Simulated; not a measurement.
GaP (rock salt, Fm-3m) under volume change, plane-wave PAW PBEsol, scaled uniformly.

```json
[
 {"V (Å³/atom)": "14.978", "E − E(relaxed) (meV/atom)": "49.6", "P (GPa)": "11.71"},
 {"V (Å³/atom)": "15.472", "E − E(relaxed) (meV/atom)": "20.8", "P (GPa)": "7.14"},
 {"V (Å³/atom)": "15.966", "E − E(relaxed) (meV/atom)": "4.9", "P (GPa)": "3.27"},
 {"V (Å³/atom)": "16.459", "E − E(relaxed) (meV/atom)": "0.0", "P (GPa)": "0.00"},
 {"V (Å³/atom)": "16.953", "E − E(relaxed) (meV/atom)": "4.4", "P (GPa)": "-2.76"},
 {"V (Å³/atom)": "17.447", "E − E(relaxed) (meV/atom)": "16.6", "P (GPa)": "-5.09"},
 {"V (Å³/atom)": "17.941", "E − E(relaxed) (meV/atom)": "35.4", "P (GPa)": "-7.05"}
]
```

Q: What does a third-order Birch–Murnaghan fit give for V₀, B₀ and B′?

A: V₀ = 16.46 Å³/atom, B₀ = 99.8 GPa, B′ = 4.6.

The start of the workflow was typed in or built on a structure type; neither database checked (COD, Materials Project) lists it. It is not the phase usual at ambient conditions (space group No. 216). Symmetry was held in the PBEsol relaxation; of distortions, only those at the zone centre were tested. Scalar-relativistic: spin–orbit coupling is off unless named, which matters more the heavier the elements.

Potentials: the earlier of the program's two PAW sets. The files were generated under PBE; for other functionals the program regenerates the frozen cores, and for LDA and PBEsol the local potential too.
